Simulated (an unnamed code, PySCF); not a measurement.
# What different calculations give for C3H5Cl (SMILES C=C(C)Cl)

| quantity | value | level | conditions |
|---|---|---|---|
| dipole moment | 1.65 D | CAM-B3LYP/def2-TZVP, PySCF | [1] |
| dipole moment | 1.55 D | PBE/def2-TZVP, PySCF | [1] |
| highest occupied level | -8.60 eV | CAM-B3LYP/def2-TZVP, PySCF | [1] |
| highest occupied level | -6.13 eV | PBE/def2-TZVP, PySCF | [1] |
| mean static polarisability | 49.7 bohr³ | CAM-B3LYP/def2-TZVP, PySCF | [1] |
| mean static polarisability | 51.2 bohr³ | PBE/def2-TZVP, PySCF | [1] |
| orbital gap | 9.60 eV | CAM-B3LYP/def2-TZVP, PySCF | [1] |
| orbital gap | 4.99 eV | PBE/def2-TZVP, PySCF | [1] |
| atomisation energy | 844.4 kcal/mol | CCSD(T)/CBS(cc-pV(T+d)Z,cc-pV(Q+d)Z) + [CCSDT(Q) - CCSD(T)]/cc-pV(D+d)Z + core + X2C, the unnamed code | [2] |

[1] gas phase, geometry PBE-D3(BJ)/def2-SVP. [2] electronic, to ground-state atoms. No spin-orbit coupling.

Levels differ between rows, so values are not all on one footing.

The unnamed code is an electronic-structure program.
